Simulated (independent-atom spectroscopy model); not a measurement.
k-ratios are calculated against notional pure-element standards by Monte Carlo with 8000 tracks; absorption is included, secondary fluorescence is not, and H to Be give no line.

Question: At 25 keV and take-off angle 40° a compound of density 10.16 g/cm³ gives the k-ratios Zr Lα 0.473, Ir Mα 0.514. It holds only these elements. What is its simplest formula?

Answer: The composition follows by iterating the matrix correction: Zr₂Ir, with mass fractions Zr 48.7 %, Ir 51.3 %. The matrix corrections, mass fraction over k-ratio, are Zr 1.03, Ir 1.00; the escaping fractions of the generated X-rays are Zr 0.59, Ir 0.58.

Run: 0.93 s of CPU time on 1 thread of Intel(R) Xeon(R) Processor @ 2.60GHz (shared host), peak memory 0.87 GiB. The time includes the standards where they had not yet been cached.
